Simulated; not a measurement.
O in its lowest state found on the top face of a (110) slab of CoSn₂ (I4/mcm (No. 140)), 9 planes, outer planes Sn (top) and Sn (bottom); 1 a cell of 24.73 Å², its atoms last:

```
CELL_PARAMETERS angstrom
5.27913 0.00000 0.00000
-2.43262 4.68524 0.00000
0.00000 0.00000 28.02344
ATOMIC_POSITIONS crystal
Sn 0.08384 0.91616 0.30332
Sn 0.41616 0.58384 0.30332
Sn 0.75000 0.25000 0.35682
Co 0.25000 0.25000 0.38382
Co 0.75000 0.75000 0.38382
Sn 0.25000 0.75000 0.41081
Sn 0.58437 0.41687 0.46443
Sn 0.91689 0.08438 0.46351
Sn 0.25484 0.75516 0.52006
Co 0.75931 0.74866 0.54445
Co 0.24378 0.24415 0.54440
Sn 0.75918 0.25098 0.57372
Sn 0.12341 0.93664 0.63704
Sn 0.44803 0.57627 0.62150
O 0.59239 0.26064 0.64271
```

Theory: DFT PBE, scalar-relativistic, plane waves, PAW. Settings: cutoff 420 eV, Γ-centred mesh 6×6×1 on the computed 15-atom cell, Gaussian smearing of 0.10 eV; no spin polarisation. The cell repeats along c with a dipole correction in the vacuum.

The clean top face has a work function of 4.28 eV. Adsorption changes the slab's dipole along +c by Δp = -0.0232 e·Å a cell (-0.11 D an adsorbate).

(1) What change of work function does the Helmholtz equation give?

(2) How does that compare with the calculation?

(3) What does the sign say about the electrons?

Spin polarisation was left out, and a magnetic state may lie lower.

Results:

(1) A sheet of dipoles makes a step in an electron's potential energy of −e·Δp/(ε0·A), and e/ε0 = 180.95 eV·Å for Δp in e·Å: −180.95 × (-0.0232)/24.73 = +0.17 eV. This is the change of φ(top) − φ(bottom). If the bottom face is unmoved, φ(top) becomes 4.45 eV.

(2) φ(top) changes by +0.16 eV and φ(bottom) by -0.01 eV, so their difference changes by +0.17 eV. The bottom face hardly moves.

(3) The change of dipole points into the surface (negative end outward), so the work function rises. Δp also holds the adsorbate's own dipole and the moves of the surface atoms, so it isn't a charge transfer alone.

Wall time of the runs, where recorded: PBE cell relaxation (6 atoms), 88 s on 2 threads; PBE relaxation (3 runs, 14 to 15 atoms), 1.8 to 3.6 min each on 4 threads; PBE single point, 5.6 min on one thread. They ran on various AMD EPYC, Arm Neoverse and Intel Xeon processors (where recorded). The times give a sense of scale, and aren't a controlled comparison. Some hosts were shared, and the program was a development build.
